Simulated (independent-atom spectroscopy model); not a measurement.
Calculated for a thin film: kinematic factor at the mean atomic weight, Rutherford cross section in the laboratory frame with L'Ecuyer screening, area = atoms × cross section. Energy loss, isotope splitting and nuclear resonances are left out, resolution is ideal, and atoms about as light as the ion give no peak. Conditions: 1.5 MeV ⁴He ions, scattering angle 120°.

Q: Which composition gives this spectrum?

```csv
energy (keV),relative intensity
528,1.4
695,8.2
1342,100.0
```

In this model the signal per atom, relative to the largest, is 0.0144 for the peak at 528, 0.0272 for the peak at 695, 1.00 for the peak at 1342.

A. Ag₂C₂O₃
B. Ag₂CO₃
C. AgCO₃
D. Ag₂C₃O₃

A: C. Assignments: 528 C, 695 O, 1342 Ag. Intensity over signal per atom gives C 1.4/0.0144 ≈ 100, O 8.2/0.0272 ≈ 300, Ag 100.0/1.00 ≈ 100, in the ratio 1 : 3 : 1.
